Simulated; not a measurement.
CdF2 (fluorite, Fm-3m) at seven volumes, the unnamed program at the PBE level (PAW), scaled uniformly. One row is withheld.

| V (Å³/atom) | P (GPa) | gap on the k-mesh (eV) |
|---|---|---|
| 12.490 | ? | ? |
| 12.901 | 6.71 | 3.17 |
| 13.313 | 3.06 | 3.05 |
| 13.725 | 0.00 | 2.94 |
| 14.137 | -2.57 | 2.84 |
| 14.548 | -4.73 | 2.74 |
| 14.960 | -6.55 | 2.64 |

Question: Fit the shown pressures and predict the withheld one.

Answer: P = (3/2)B₀(x^(7/2) − x^(5/2))[1 + (3/4)(B′ − 4)(x − 1)] with x = (V₀/V)^(2/3). Least squares on the six rows gives V₀ = 13.725 Å³/atom, B₀ = 93.4 GPa, B′ = 4.79. At V = 12.490, x = 1.0649 and P = 11.05 GPa. The run itself gave 11.05 GPa.

Question: Do the same for the gap.

Answer: A parabola in y = ln(V/V₀) gives E_g = 2.94 + (-3.6)y + (1)y² eV; at y = -0.0943 that is 3.29 eV. The run gave 3.29 eV.

The cell was relaxed with PBE under the symmetry of its start; phonons on a q-mesh show no instability. Spin–orbit coupling is left out wherever it is not named.

Potentials: the later of the program's two PAW sets.
